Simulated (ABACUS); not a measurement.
Worked example: self-consistent single point of Ag (Fm-3m, 4 atoms in the cell; from Materials Project mp-124, changed as shown) in ABACUS.

All values come from this method and carry its errors: PBE, numerical atomic orbitals TZDP (confined pseudo-atomic orbitals with Gaussian additions; energy shift 0.01 Ry), PseudoDojo 0.5 standard norm-conserving PBE (tails mended) pseudopotentials in ABACUS 3.10.1.

The change in words: lattice scaled by 1.02. Reference geometry (Fm-3m):
```
CELL_PARAMETERS angstrom
      4.13104     0.00000     0.00000
      0.00000     4.13104     0.00000
      0.00000     0.00000     4.13104
ATOMIC_POSITIONS crystal
  Ag 0.00000 0.00000 0.00000
  Ag 0.00000 0.50000 0.50000
  Ag 0.50000 0.00000 0.50000
  Ag 0.50000 0.50000 0.00000
```

Reference input (self-consistent single point, DFT, PBE, numerical atomic orbitals TZDP (confined pseudo-atomic orbitals with Gaussian additions; energy shift 0.01 Ry), PseudoDojo 0.5 standard norm-conserving PBE (tails mended) pseudopotentials): basis = TZDP numerical atomic orbitals, energy shift 0.01 Ry; KPT = Gamma 8 8 8 0 0 0; basis_type = lcao; ecutwfc = 100 Ry; smearing_method = fd; smearing_sigma = 0.00734986 Ry; potentials = PseudoDojo 0.5 standard norm-conserving PBE (tails mended); symmetry = 1; ks_solver = genelpa; scf_nmax = 100; scf_thr = 1.0e-06; mixing_type = pulay. This run's input differs from it in these lines:

```diff
@@ -29,5 +29,5 @@
 LATTICE_VECTORS
-   7.8065304304    0.0000000000    0.0000000000
-   0.0000000000    7.8065304304    0.0000000000
-   0.0000000000    0.0000000000    7.8065304304
+   7.9626614926    0.0000000000    0.0000000000
+   0.0000000000    7.9626614926    0.0000000000
+   0.0000000000    0.0000000000    7.9626614926
 
@@ -40,5 +40,5 @@
    0.0000000000    0.0000000000    0.0000000000 1 1 1
-   0.0000000000    2.0655190000    2.0655190000 1 1 1
-   2.0655190000    0.0000000000    2.0655190000 1 1 1
-   2.0655190000    2.0655190000    0.0000000000 1 1 1
+   0.0000000000    2.1068295000    2.1068295000 1 1 1
+   2.1068295000    0.0000000000    2.1068295000 1 1 1
+   2.1068295000    2.1068295000    0.0000000000 1 1 1
 # file: KPT
```

Output (repeated stretches shortened):

```
 SELF-CONSISTENT
 -------------------------------------------

                  longest orb rcut (Bohr) = 7.6
   longest nonlocal projector rcut (Bohr) = 1.66
                     search radius (Bohr) = 18.5

                          real space grid = [ 54, 54, 54 ]

                                 init_chg = atomic

 LCAO ALGORITHM --------------- ION=   1  ELEC=   1--------------------------------

 Density error is 0.0389725452003
 E_KohnSham     -1240.0391296561     -16871.5979062836
 E_Fermi        1.1662034914         15.8670125100

 LCAO ALGORITHM --------------- ION=   1  ELEC=   2--------------------------------

   [... lines left out ...]

   [... 3 blocks of this kind left out ...]

 LCAO ALGORITHM --------------- ION=   1  ELEC=   6--------------------------------

 Density error is 8.10916579673e-06
 E_KohnSham     -1240.1282058887     -16872.8098506037
 E_Fermi        1.1317792693         15.3986469410

 LCAO ALGORITHM --------------- ION=   1  ELEC=   7--------------------------------

 Density error is 8.16068735349e-07
 E_KohnSham     -1240.1282058910     -16872.8098506354
 E_KS(sigma->0) -1240.1270806211     -16872.7945405519
 E_entropy(-TS) -0.0022505400        -0.0306201670
 E_Fermi        1.1317724822         15.3985545969
 charge density convergence is achieved
 final etot is -16872.809851 eV
 EFERMI = 15.398554597 eV

 STATE ENERGY(eV) AND OCCUPATIONS    NSPIN == 1
   [... 45 lines left out ...]

 TOTAL-FORCE (eV/Angstrom)
                       Ag1         0.0000000000         0.0000000000         0.0000000000
                       Ag2         0.0000000000         0.0000000000         0.0000000000
                       Ag3         0.0000000000         0.0000000000         0.0000000000
                       Ag4         0.0000000000         0.0000000000         0.0000000000

 TOTAL-STRESS (KBAR)
       -33.4886616842        -0.0000000000         0.0000000000
        -0.0000000000       -33.4886616842         0.0000000000
        -0.0000000000        -0.0000000000       -33.4886616842
 TOTAL-PRESSURE: -33.488662 KBAR

 --------------------------------------------
 !FINAL_ETOT_IS -16872.8098506354217534 eV
 --------------------------------------------
```

The run converged in 7 iterations. Against the reference run the free energy goes up by 7.7 meV/atom and the pressure goes from 1.63 to -3.35 GPa.

The atom-centred basis is finite, which shifts total energies and pressures against plane waves. The structure comes from a collection of computed structures, made at another level of theory; the collection holds predicted forms beside known ones. Its lattice was then scaled.

Cost on one core: roughly 30 core-seconds.

The atomic orbitals were generated for these runs; they are not ABACUS's published sets and were checked against plane waves on a few crystals only.

“Tails mended”: in these copies of the files the far tail of each local potential was reset to the Coulomb form.
